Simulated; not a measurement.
The relaxed structure here is a generated cell of PtSe2: the first start was made by placing the elements on the sites of a structure type, and the end was not matched to a known phase here, so it may be hypothetical. Known forms of PtSe2 include space group No. 164.

The end point of a relaxation of PtSe₂. Space group Fm-3m (No. 225), AFLOW prototype AB2_cF12_225_a_c (C1, as in CaF2). These are r2SCAN (plane waves to 500 eV, PAW, scalar-relativistic) values and carry that method's errors.

```cif
data_PtSe2
_chemical_formula_sum 'Pt1 Se2'
_space_group_name_H-M_alt 'P 1'
_space_group_IT_number 1
_cell_length_a 4.42726
_cell_length_b 4.42726
_cell_length_c 4.42726
_cell_angle_alpha 60.000
_cell_angle_beta 60.000
_cell_angle_gamma 60.000
loop_
_space_group_symop_operation_xyz
  'x, y, z'
loop_
_atom_site_label
_atom_site_type_symbol
_atom_site_fract_x
_atom_site_fract_y
_atom_site_fract_z
_atom_site_occupancy
Pt1 Pt 0.00000 0.00000 0.00000 1
Se1 Se 0.25000 0.25000 0.25000 1
Se2 Se 0.75000 0.75000 0.75000 1
```

```json
{
 "volume_per_atom": "20.45 Å³",
 "band_gap": "zero (metallic)",
 "Density of states at the Fermi level": "about 1.3 states/eV/atom (0.05 eV Fermi–Dirac broadening, 13×13×13 k-mesh)",
 "shortest_distances": "Pt–Se 2.71 Å; Se–Se 3.13 Å",
 "k-mesh": "13×13×13"
}
```

Band energies at high-symmetry points (eV from the Fermi level; labels of this space group; no spin-orbit coupling), from −5 eV up to 1.6 eV:

| point | energies |
|---|---|
| Γ | -4.15 -4.15 -1.45 -1.45 -1.45 0.07 0.07 0.07 |
| X | -4.91 -4.91 -4.04 -3.81 -2.77 0.41 1.32 1.32 |
| U | -4.66 -3.71 -3.54 -2.26 -0.84 0.72 0.89 |
| K | -4.66 -3.71 -3.54 -2.26 -0.84 0.72 0.89 |
| L | -4.00 -4.00 -3.97 -3.97 -3.88 -2.58 0.18 0.18 |
| W | -4.89 -3.86 -3.20 -1.57 -1.57 0.02 |

No spin polarisation in the result. A magnetic state may lie lower.

The run could not lower the symmetry of its start; a shaken copy of this end point relaxes with r2SCAN to P-3m1 (No. 164), 0.63 eV/atom lower.
